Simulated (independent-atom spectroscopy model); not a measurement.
X-ray reflectivity of ZrO₂ / SiC / TiO₂ / SrTiO₃ / Al₂O₃

Model calculation of the specular X-ray reflectivity by Parratt recursion with Névot-Croce roughness and Henke factors; no beam divergence or background; θ is the grazing angle of incidence, not 2θ. Photon energy 8047.8 eV; layers from the top.

```tsv
layer	density (g/cm³)	thickness (nm)	roughness of its top (nm)
ZrO₂	4.94	38.2	0.57
SiC	2.73	3.06	0.92
TiO₂	4.03	1.85	0.62
SrTiO₃	5.1	2.45	0.62
Al₂O₃	3.95	substrate	0.73
```

(θ (°), log₁₀ R): (0.070, -0.01), (0.090, -0.01), (0.110, -0.01), (0.130, -0.02), (0.150, -0.02), (0.170, -0.02), (0.190, -0.03), (0.210, -0.03), (0.230, -0.04), (0.250, -0.05), (0.270, -0.07), (0.290, -0.11), (0.310, -0.26), (0.330, -0.82), (0.350, -0.84), (0.370, -0.96), (0.390, -1.55), (0.410, -1.45), (0.430, -1.24), (0.450, -1.49), (0.470, -2.32), (0.490, -1.91), (0.510, -1.58), (0.530, -1.72), (0.550, -2.41), (0.570, -2.70), (0.590, -2.00), (0.610, -1.91), (0.630, -2.24), (0.650, -3.28), (0.670, -2.71), (0.690, -2.27), (0.710, -2.29), (0.730, -2.70), (0.750, -3.58), (0.770, -2.94), (0.790, -2.63), (0.810, -2.69), (0.830, -3.06), (0.850, -3.53), (0.870, -3.24), (0.890, -3.03), (0.910, -3.08), (0.930, -3.30), (0.950, -3.50), (0.970, -3.50), (0.990, -3.46), (1.010, -3.46), (1.030, -3.48), (1.050, -3.54)

The reflectivity stays below one half from 0.33° on. Away from its ends the grid shows 7 minima deeper than 0.02 in log₁₀ R, and log₁₀ R is -3.5 at 1.05°.
